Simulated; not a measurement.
# FrI (space group P4/mmm, from a cell of CsI)

The computed numbers are results of PBEsol, scalar-relativistic (no spin polarisation) in a plane-wave PAW code at 600 eV, Γ-centred 6×6×6 mesh, 0.05 eV Gaussian smearing. The datasets are the program's generated set soft_2.

```
CELL_PARAMETERS angstrom
4.56649 0.00000 0.00000
0.00000 4.56649 0.00000
0.00000 0.00000 4.59160
ATOMIC_POSITIONS crystal
Fr 0.00000 0.00000 0.00000
I 0.50000 0.50000 0.50000
```

The start was a prototype's sites filled with these elements, not a measured cell.

The cell above was scaled in volume, and shape and atoms were relaxed at each volume within its symmetry. Energies are counted from the cell above.

| V (Å³/atom) | ΔE (meV/atom) | P (GPa) | gap on the mesh (eV) |
| --- | --- | --- | --- |
| 45.96 | 3.4 | 0.59 | 3.51 |
| 46.92 | ? | ? | ? |
| 47.87 | 0.0 | 0.00 | 3.40 |
| 48.83 | 0.7 | -0.24 | 3.35 |
| 49.79 | 2.8 | -0.45 | 3.30 |

**Question.** Fill in the withheld row.

**Answer.** ΔE (meV/atom): 0.8, P (GPa): 0.27, gap on the mesh (eV): 3.45.

**Question.** What do the points give for the equilibrium volume, the bulk modulus and its pressure derivative (third-order Birch–Murnaghan)?

**Answer.** V0 = 47.88 Å³/atom, B0 = 12.9 GPa, B0′ = 5.4.

B0·V0 = 12.9 GPa × 47.88 Å³ = 3.84 eV/atom sets the scale: near the minimum ΔE ≈ ½ B0 V0 x², with x = V/V0 − 1, and a pressure of 0.13 GPa squeezes the volume by about 1 %. At the ends of the curve: x = −4.0 % predicts 3.1 meV/atom and the run gives 3.4; x = +4.0 % predicts 3.1 meV/atom and the run gives 2.8. The lopsidedness is anharmonic: atoms resist being pushed together more than being pulled apart.

Semilocal functionals underestimate band gaps, commonly by a third or more. For elements this heavy, spin–orbit coupling would shift levels and gaps; it isn't included here.

Wall-clock times with 2 atoms in the input, where recorded: PBEsol fixed-volume relaxation (4 runs), 8.6 to 9.2 s each; PBEsol single point, 17 s. They ran on 4 threads (processor not recorded). Each time covers all that its run computed. The program was a development build.
